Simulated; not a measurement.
## Two states of SbRh

```
Rh Sb
1.0
     2.85018    2.85018    0.00000
    -2.85018    2.85018    0.00000
     0.00000    0.00000    5.70036
Rh Sb
2 2
Cartesian
  0.0000 0.0000 0.0000
  0.0000 2.8502 2.8502
  0.0000 0.0000 2.8502
  0.0000 2.8502 0.0000
```

Level: LDA, with U_eff = 2.98 eV on Rh d (all-electron-ortho-atomic projectors); 420 eV; 6×6×4 Γ-centred mesh; fermi-dirac occupations (width 0.0225 eV); the program, fixed geometry.

State A: Rh1 up, Rh2 down (collinear spin). State B: Rh1 up, Rh2 up (collinear spin).

Question: Compare the two self-consistent states.

Answer: State B is lower by 3.2 meV an atom at zero smearing. So small a gap isn't resolved on this mesh where a state is a metal.

```csv
state,free energy (meV/atom),largest moment in a small sphere (μB),net moment (μB/cell),gap on mesh (eV),pressure (GPa),largest force (eV/Å)
A,3.1,0.30,0.00,metal,-19.5,0.00
B,0.0,0.31,0.65,metal,-19.5,0.00
```

Origin: a known structure type with other elements, at an estimated volume, so it need not be a known compound. Caveats: atoms or cell far from equilibrium.

Cost: of two timed runs behind this (inputs of 4 atoms), the shorter took 29 s of wall time and the longer 35 s, on one thread (processor not recorded). The program was a development build.
